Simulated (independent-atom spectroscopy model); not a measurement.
Peak areas are calculated for a homogeneous solid (computed cross sections, dipole angular factors, TPP-2M paths, tabulated binding energies of the elements, no chemical shifts). The TPP-2M gap parameter is set to 0, which shortens the paths if the solid is an insulator. Listed are full shells bound by more than 14 eV, with kinetic energy above 150 eV and area above 1 % of the strongest (a doublet is listed only if both partners pass the cuts on binding and kinetic energy, and then whole if its stronger partner passes 1 %); Auger lines and the 2s levels of N, O and F are left out, and shallow levels are bands in real solids. Conditions: photon energy 1253.6 eV, 60° between source and analyser; density 7.553 g/cm³.

**Question.** Which composition gives this spectrum?

| binding energy (eV) | relative intensity |
| --- | --- |
| 15.3 | 1.5 |
| 16.3 | 0.77 |
| 23.8 | 11.6 |
| 26.9 | 8.0 |
| 92.6 | 8.8 |
| 112.0 | 10.0 |
| 113.0 | 6.8 |
| 119.0 | 3.2 |
| 157.0 | 100.0 |
| 159.3 | 3.4 |
| 162.3 | 77.9 |
| 239.1 | 12.5 |
| 248.7 | 6.4 |
| 326.7 | 5.0 |
| 440.1 | 62.4 |
| 464.0 | 40.2 |
| 678.8 | 23.0 |
| 805.2 | 5.6 |
| 939.0 | 4.7 |

In this model the signal per atom, relative to the largest, is 0.250 for the peak at 239.1, 1.00 for the peak at 157.0.

A. Rb₃Bi₂
B. Rb₃Bi
C. RbBi₂
D. Rb₅Bi₄

**Answer.** C. Assignments: 15.3 Rb 4p3/2, 16.3 Rb 4p1/2, 23.8 Bi 5d5/2, 26.9 Bi 5d3/2, 92.6 Bi 5p3/2, 112.0 Rb 3d5/2, 113.0 Rb 3d3/2, 119.0 Bi 5p1/2, 157.0 Bi 4f7/2, 159.3 Bi 5s, 162.3 Bi 4f5/2, 239.1 Rb 3p3/2, 248.7 Rb 3p1/2, 326.7 Rb 3s, 440.1 Bi 4d5/2, 464.0 Bi 4d3/2, 678.8 Bi 4p3/2, 805.2 Bi 4p1/2, 939.0 Bi 4s. Intensity over signal per atom gives Rb 12.5/0.250 ≈ 50, Bi 100.0/1.00 ≈ 100, in the ratio 1 : 2.
